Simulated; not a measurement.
## FrI (zincblende structure)

Method: PBEsol, scalar-relativistic; no spin polarisation; PAW, 600 eV, Γ-centred 6×6×6 mesh, 0.05 eV Gaussian smearing. The datasets are the program's generated set soft_2.

```
Fr I
1.0
     0.00000    4.35171    4.35171
     4.35171    0.00000    4.35171
     4.35171    4.35171    0.00000
Fr I
1 1
Direct
  0.00000 0.00000 0.00000
  0.25000 0.25000 0.25000
```

The start was a prototype's sites filled with these elements, not a measured cell.

Elastic constants come from the stress of slightly strained cells with relaxed atoms, in GPa, Voigt order xx, yy, zz, yz, xz, xy in the Cartesian frame of the vectors above.

```
6.44 6.10 6.10 0.00 0.00 0.00
6.10 6.44 6.10 0.00 0.00 0.00
6.10 6.10 6.44 0.00 0.00 0.00
0.00 0.00 0.00 0.98 0.00 0.00
0.00 0.00 0.00 0.00 0.98 0.00
0.00 0.00 0.00 0.00 0.00 0.98
```

Problem. Work out the Voigt, Reuss and Hill moduli.

Solution. Voigt: K = (C11 + C22 + C33 + 2(C12 + C13 + C23))/9 = 6.2 GPa, G = (C11 + C22 + C33 − C12 − C13 − C23 + 3(C44 + C55 + C66))/15 = 0.7 GPa. Reuss, from the compliances S = C⁻¹: K = 6.2 GPa, G = 0.3 GPa. Hill means: K = 6.2 GPa, G = 0.5 GPa.

Problem. And Young's modulus, Poisson's ratio, Pugh's ratio and the anisotropy?

Solution. E = 9KG/(3K + G) = 1.5 GPa, ν = (3K − 2G)/(6K + 2G) = 0.46, K/G = 12.51 (large because the crystal is close to a shear instability, so Pugh's rule says nothing here), universal anisotropy index 5G_V/G_R + K_V/K_R − 6 = 4.7. The eigenvalues of C are 0.3, 0.3, 1.0, 1.0, 1.0, 18.6 GPa, all positive, but the least is small beside K: G and all that follows from it hang on a small difference and are uncertain.

Problem. What sound velocities and Debye temperature follow for a polycrystal?

Solution. With a density of 3.525 g/cm³ (mean mass 175.0 u, 82.41 Å³/atom), K = 6.21 and G = 0.50 GPa from the unrounded constants, v_l = √((K + 4G/3)/ρ) = 1400 m/s and v_t = √(G/ρ) = 380 m/s. The mean [(1/v_l³ + 2/v_t³)/3]^(−1/3) is 430 m/s, and θ_D = (ħ/k_B)(6π²/V)^(1/3) v_m ≈ 29 K, with V the volume an atom. This is the low-temperature, elastic estimate.

The equation of state, an independent route, gives B0 = 6.2 GPa, against 6.2 GPa here.

Run time: 64 s on 4 threads of Intel(R) Xeon(R) Platinum 8488C (Sapphire Rapids), on a shared host, peak memory 0.97 GiB.

For elements this heavy, spin–orbit coupling would shift levels and gaps; it isn't included here.
